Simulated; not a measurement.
Input:

Input:
```yaml
crystal:
  lattice:
    - [4.6856691804, 0.0, 0.0]
    - [0.0, 7.8441441183, 0.0]
    - [-0.7563623332, 0.0, 6.050185596]
  atoms:
    - { symbol: Ag, position: [0.0979427509, 0.5392889877, 0.300677361] }
    - { symbol: Ag, position: [0.9020572491, 0.0392889877, 0.699322639] }
    - { symbol: Ag, position: [0.0079643196, 0.9088367584, 0.2855736976] }
    - { symbol: Ag, position: [0.9920356804, 0.4088367584, 0.7144263024] }
    - { symbol: H, position: [0.7171853407, 0.2685002343, 0.0433359657] }
    - { symbol: H, position: [0.2828146593, 0.7685002343, 0.9566640343] }
    - { symbol: H, position: [0.5787040494, 0.4561746221, 0.0059025166] }
    - { symbol: H, position: [0.4212959506, 0.9561746221, 0.9940974834] }
    - { symbol: I, position: [0.333204745, 0.206057122, 0.4788974344] }
    - { symbol: I, position: [0.666795255, 0.706057122, 0.5211025656] }
    - { symbol: O, position: [0.7626120999, 0.390942316, 0.0267968374] }
    - { symbol: O, position: [0.2373879001, 0.890942316, 0.9732031626] }
    - { symbol: F, position: [0.6935615182, 0.0675099596, 0.0252250048] }
    - { symbol: F, position: [0.3064384818, 0.5675099596, 0.9747749952] }
kpoints:
  mp_grid: { grid: [6, 4, 5] }
hamiltonian:
  xc: r2scan
  dispersion: d4
  pseudopotentials: { kind: paw }
scf:
  occupations: { method: gaussian, width: 0.01 }
relax:
  f_tol: 0.01
  max_steps: 60
  cell: { stress_tol: 0.015 }
output: { eigenvalues: true }
```

Output (shortened):

```
Pseudopotential: Ag, paw, valence charge 19
Pseudopotential: H, paw, valence charge 1
Pseudopotential: I, paw, valence charge 17
Pseudopotential: O, paw, valence charge 6
Pseudopotential: F, paw, valence charge 7
Functional definition: r2SCAN
Crystal: 14 atoms, lattice volume = 222.375 Å³
Basis set: ecut = 500 eV, 5675 PW (Γ), exchange–correlation on 144×240×180 points (64 copies of the dense FFT grid, shifted against one another)
Bands: 84, of which v1, the nominal top of the filled ones, is band 70 counted from 1 (69 counted from 0)
Symmetry: 2 space group operations
Space group: P21 (ITA 4), of the structure as read, at distance tolerance 6.1e-5 Å
k-points: 48 of 120 (time reversal used)
SCF 1 converged in 9 iterations: F = -48294.861076 eV  dr2 = 1.27e-8
relax step   1: F+E_penalty+E_count = -48294.86107553 eV  Δ(F+E_penalty+E_count) = +0.000e0 eV  max|allowed force component| = 9.399e-3 eV/Å  Δτ_max = 0.0000 Å  P = -0.009 GPa  Ω = 222.375 Å³  (9 SCF iters, dr2 threshold 1.00e-7 eV, accepted)
Crystal: 14 atoms, lattice volume = 222.347 Å³
Basis set: ecut = 500 eV, 5663 PW (Γ), exchange–correlation on 144×240×180 points (64 copies of the dense FFT grid, shifted against one another)
SCF 2 converged in 8 iterations: F = -48294.861288 eV  dr2 = 3.40e-10
relax step   2: F+E_penalty+E_count = -48294.86128849 eV  Δ(F+E_penalty+E_count) = -2.130e-4 eV  max|allowed force component| = 7.196e-3 eV/Å  Δτ_max = 0.0077 Å  P = -0.003 GPa  Ω = 222.347 Å³  energy of the carried Pulay correction = +9.465e-6 eV  (8 SCF …
Crystal: 14 atoms, lattice volume = 222.257 Å³
Basis set: ecut = 500 eV, 5655 PW (Γ), exchange–correlation on 144×240×180 points (64 copies of the dense FFT grid, shifted against one another)
SCF 3 converged in 8 iterations: F = -48294.861443 eV  dr2 = 3.25e-10
relax step   3: F+E_penalty+E_count = -48294.86144296 eV  Δ(F+E_penalty+E_count) = -1.545e-4 eV  max|allowed force component| = 7.665e-3 eV/Å  Δτ_max = 0.0033 Å  P = +0.006 GPa  Ω = 222.257 Å³  energy of the carried Pulay correction = +5.112e-5 eV  (8 SCF …
Crystal: 14 atoms, lattice volume = 222.218 Å³
Basis set: ecut = 500 eV, 5651 PW (Γ), exchange–correlation on 144×240×180 points (64 copies of the dense FFT grid, shifted against one another)
SCF 4 converged in 8 iterations: F = -48294.861519 eV  dr2 = 6.63e-10
relax step   4: F+E_penalty+E_count = -48294.86151900 eV  Δ(F+E_penalty+E_count) = -7.604e-5 eV  max|allowed force component| = 8.580e-3 eV/Å  Δτ_max = 0.0044 Å  P = -0.005 GPa  Ω = 222.218 Å³  energy of the carried Pulay correction = +6.441e-5 eV  (8 SCF …
Crystal: 14 atoms, lattice volume = 222.096 Å³
SCF 5 converged in 8 iterations: F = -48294.861586 eV  dr2 = 1.29e-10
relax step   5: F+E_penalty+E_count = -48294.86158640 eV  Δ(F+E_penalty+E_count) = -6.740e-5 eV  max|allowed force component| = 2.963e-3 eV/Å  Δτ_max = 0.0019 Å  P = +0.017 GPa  Ω = 222.096 Å³  energy of the carried Pulay correction = +1.265e-4 eV  (8 SCF …
Crystal: 14 atoms, lattice volume = 222.140 Å³
SCF 6 converged in 8 iterations: F = -48294.861579 eV  dr2 = 7.12e-11
relax step   6: F+E_penalty+E_count = -48294.86157870 eV  Δ(F+E_penalty+E_count) = +7.701e-6 eV  max|allowed force component| = 1.678e-3 eV/Å  Δτ_max = 0.0017 Å  P = +0.002 GPa  Ω = 222.140 Å³  energy of the carried Pulay correction = +1.041e-4 eV  (8 SCF …
Crystal: 14 atoms, lattice volume = 222.140 Å³
SCF 7 converged in 6 iterations: F = -48294.861469 eV  dr2 = 1.56e-12
relax step   7: F+E_penalty+E_count = -48294.86146923 eV  Δ(F+E_penalty+E_count) = +1.095e-4 eV  max|allowed force component| = 1.668e-3 eV/Å  Δτ_max = 0.0000 Å  P = +0.002 GPa  Ω = 222.140 Å³  stress off target by 2.41e-3 GPa  SCF on the basis re-selected at …
SCF converged after 6 iterations
Stability not checked: this state was not tested for a lower state beside it, because too few of the mixer's solves of this state at the end of the SCF gave a …
Free energy (F): -48294.861469 eV
Harris-Foulkes:  -48294.861469 eV  (|F-HF|=1.46e-11)
Internal energy: -48294.861469 eV  (E = F + TS)
E sigma→0 (E₀):  -48294.861469 eV
Fermi energy:    7.573297 eV
--- Per-component energies (eV) ---
  E_band       = -2494.985439
  E_kinetic    = 3316.137421
  E_local      = -18899.487027  (includes V_loc(G=0)·N_el)
  E_nonlocal   = 405.314382
  E_hartree    = 8585.695366
  E_xc         = -1289.197752
  E_vxc        = -1815.822017  (∫ρ·V_xc dr)
  E_paw        = -26107.625592  (= ΣΔE_a)
  E_vpaw       = -2798.157154  (= ΣTr[D̂ρ^β])
  E_aug_tail   = 0.002723  (compensation charges beyond the density's cutoff)
  E_vtau       = 125.635547  (kinetic-family band-sum trace: ∫τ·v_τ [+ j·A + Jᵃ·Aᵃ] dr)
  E_ewald      = -14302.613369
  E_disp       = -1.069820  (pairwise vdW)
  E_core_change = -2.017802  (= ΣΔE_core)
  E_smearing   =  0.000000  (= −TS)
  E_closure    = 0.000000  (closes the sum)
  Σ components = -48294.861469   (vs F -48294.861469, Δ=0.00e0)
--- Forces (eV/Å), atoms counted from 1 ---
  atom   1  Ag     0.00098945     0.00112627     0.00166838
  atom   2  Ag    -0.00098945     0.00112627    -0.00166838
  atom   3  Ag    -0.00071973    -0.00054678     0.00022407
  atom   4  Ag     0.00071973    -0.00054678    -0.00022407
  atom   5  H     -0.00023820     0.00090550    -0.00015952
  atom   6  H      0.00023820     0.00090550     0.00015952
  atom   7  H      0.00136798    -0.00112305     0.00030930
  atom   8  H     -0.00136798    -0.00112305    -0.00030930
  atom   9  I      0.00032172    -0.00028010     0.00044674
  atom  10  I     -0.00032172    -0.00028010    -0.00044674
  atom  11  O     -0.00126405     0.00021748    -0.00056971
  atom  12  O      0.00126405     0.00021748     0.00056971
  atom  13  F      0.00006065    -0.00028121     0.00092007
  atom  14  F     -0.00006065    -0.00028121    -0.00092007
  max |Σ_I F_I| component: 3.62e-5 eV/Å
--- Stress (GPa, compression-positive) ---
        0.000757       0.000000       0.000896
        0.000000       0.002116       0.000000
        0.000896       0.000000       0.001923
  P = ⅓ Tr σ = 0.0016 GPa (0.016 kbar)
--- Band table (eV; the first three rows and the last of 48) ---
  k-point 0: bands = ["-85.7497", "-85.7495", "-85.6932", "-85.6930", "-48.4815", "-48.4786", "-48.4422", "-48.4384", "-48.4201", "-48.4136", "-48.3563", "-48.3550", "-48.3417", "-48.3412", "-48.3018", "-48.3013", "-38.8291", "-38.8290", "-38.8258", …
  k-point 1: bands = ["-85.7497", "-85.7495", "-85.6932", "-85.6930", "-48.4816", "-48.4786", "-48.4421", "-48.4383", "-48.4201", "-48.4135", "-48.3561", "-48.3548", "-48.3420", "-48.3416", "-48.3020", "-48.3013", "-38.8291", "-38.8290", "-38.8257", …
  k-point 2: bands = ["-85.7497", "-85.7495", "-85.6932", "-85.6930", "-48.4816", "-48.4786", "-48.4419", "-48.4381", "-48.4200", "-48.4133", "-48.3557", "-48.3543", "-48.3426", "-48.3423", "-48.3021", "-48.3012", "-38.8291", "-38.8290", "-38.8257", …
  k-point 47: bands = ["-85.7496", "-85.7496", "-85.6931", "-85.6931", "-48.4801", "-48.4801", "-48.4405", "-48.4405", "-48.4162", "-48.4162", "-48.3551", "-48.3551", "-48.3424", "-48.3424", "-48.3017", "-48.3017", "-38.8291", "-38.8291", "-38.8256", …
--- Relaxed structure (6 steps of the walk, 6 accepted, 1 SCFs on fresh bases) ---
  F+E_penalty+E_count = -48294.86146923 eV   max|allowed force component| = 1.668e-3 eV/Å   (the final SCF, on the basis selected at the relaxed cell)
  cell:  # Å, volume = 222.1396 Å³
    - [4.680197688121992, -1.5169735848760972e-18, -0.006831841671578858]
    - [-2.539521883703812e-18, 7.834543448289282, 2.3288592462163722e-18]
    - [-0.764300469243758, 2.041118715091926e-18, 6.059377977484707]
  atoms:
    - { symbol: Ag, position: [0.09894058131706024, 0.5383853978513793, 0.2997580902938772] }
    - { symbol: Ag, position: [0.90105941868294, 0.03838539785137907, 0.7002419097061228] }
    - { symbol: Ag, position: [0.007065307431033924, 0.9083794759698044, 0.2860258154263908] }
    - { symbol: Ag, position: [0.9929346925689664, 0.4083794759698043, 0.7139741845736092] }
    - { symbol: H, position: [0.7178806286458472, 0.2688290434528088, 0.043059352812423665] }
    - { symbol: H, position: [0.28211937135415255, 0.7688290434528088, 0.9569406471875764] }
    - { symbol: H, position: [0.5800679179877777, 0.45707705890325045, 0.005069542998618418] }
    - { symbol: H, position: [0.41993208201222254, 0.9570770589032508, 0.9949304570013815] }
    - { symbol: I, position: [0.3346398774706267, 0.20526055105059918, 0.48029499976801715] }
    - { symbol: I, position: [0.6653601225293733, 0.7052605510505993, 0.5197050002319827] }
    - { symbol: O, position: [0.7639267511547712, 0.39133802726347766, 0.026177623736022188] }
    - { symbol: O, position: [0.23607324884522884, 0.8913380272634777, 0.9738223762639778] }
    - { symbol: F, position: [0.69241382962561, 0.06804044560868089, 0.02624108380761377] }
    - { symbol: F, position: [0.30758617037439, 0.5680404456086808, 0.9737589161923863] }
```

Cost: around 16 core-minutes (rough) on shared cores.

Space group P2_1. The first step of the workflow began from a Materials Project structure, measured or hypothetical; the Crystallography Open Database copy checked does not list it. Whether it is the stable phase at ambient conditions was not checked. The r²SCAN+D4 relaxation kept the symmetry of its start; its stability against distortions is not shown here. No spin polarisation was allowed. Scalar-relativistic: spin–orbit coupling is off unless named, which matters more the heavier the elements.

Potentials: the later of the program's two PAW sets.

The program is a plane-wave DFT code.
